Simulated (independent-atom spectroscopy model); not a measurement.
**X-ray reflectivity of Cu / Pd / MgO / GaN**

Calculated: specular X-ray reflectivity by Parratt recursion with Névot-Croce roughness and Henke factors; no beam divergence or background; θ is the grazing angle of incidence, not 2θ. Photon energy 8047.8 eV; layers from the top.

```csv
layer,density (g/cm³),thickness (nm),roughness of its top (nm)
Cu,8.06,6.32,0.21
Pd,10.22,35.5,0.41
MgO,3.32,53.6,0.46
GaN,6.15,substrate,0.16
```

| θ (°) | log₁₀ R |
| --- | --- |
| 0.06 | 0.00 |
| 0.07 | 0.00 |
| 0.08 | 0.00 |
| 0.09 | -0.01 |
| 0.1 | -0.01 |
| 0.11 | -0.01 |
| 0.12 | -0.01 |
| 0.13 | -0.01 |
| 0.14 | -0.01 |
| 0.15 | -0.01 |
| 0.16 | -0.01 |
| 0.17 | -0.01 |
| 0.18 | -0.01 |
| 0.19 | -0.01 |
| 0.2 | -0.01 |
| 0.21 | -0.01 |
| 0.22 | -0.02 |
| 0.23 | -0.02 |
| 0.24 | -0.02 |
| 0.25 | -0.02 |
| 0.26 | -0.02 |
| 0.27 | -0.02 |
| 0.28 | -0.02 |
| 0.29 | -0.03 |
| 0.3 | -0.03 |
| 0.31 | -0.03 |
| 0.32 | -0.04 |
| 0.33 | -0.04 |
| 0.34 | -0.04 |
| 0.35 | -0.05 |
| 0.36 | -0.06 |
| 0.37 | -0.07 |
| 0.38 | -0.08 |
| 0.39 | -0.10 |
| 0.4 | -0.13 |
| 0.41 | -0.17 |
| 0.42 | -0.24 |
| 0.43 | -0.37 |
| 0.44 | -0.58 |
| 0.45 | -0.77 |

The reflectivity stays below one half from 0.43° on. Away from its ends the grid shows no minima deeper than 0.02 in log₁₀ R, and log₁₀ R is -0.8 at 0.45°.
